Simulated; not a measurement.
The relaxed structure here is a generated cell of Be: the first start was made by a random draw of sites in a space group, and the end was not matched to a known phase here, so it may be hypothetical. Known forms of Be include space group No. 194.

The end point of a relaxation of Be. Method: r2SCAN (plane waves to 500 eV, PAW, scalar-relativistic).

```xyz
1
Lattice="2.1460 0.0000 0.0000 -1.0730 1.8585 0.0000 0.0000 0.0000 2.4456" Properties=species:S:1:pos:R:3 pbc="T T T"
Be     0.0000     0.0000     1.2228
```

Task: Find the space group and the Wyckoff positions (tolerance 0.01 Å).

Result: Space group P6/mmm (No. 191); a = 2.1460 Å, b = 2.1460 Å, c = 2.4456 Å, α = 90.00°, β = 90.00°, γ = 120.00°

| atom | site | symmetry | x | y | z |
|---|---|---|---|---|---|
| Be | 1b | 6/mmm | 0.0000 | 0.0000 | 0.5000 |

This is the AFLOW prototype A_hP1_191_a (A_f, simple hexagonal, as in the tin-rich alloy Hg_xSn).

Task: Give the shortest distances between elements (the closest pairs, up to four, under 3.6 Å).

Result: Be–Be 2.15 Å.

The volume per atom is 9.75 Å³ and the density is 1.53 g/cm³. The band gap is no gap (metallic) and the density of states at the Fermi level is about 0.23 states/eV/atom (0.05 eV Fermi–Dirac broadening, 25×25×19 k-mesh).

No spin polarisation in the result.

The run could not lose the symmetry of its start, so the end can be a saddle point.
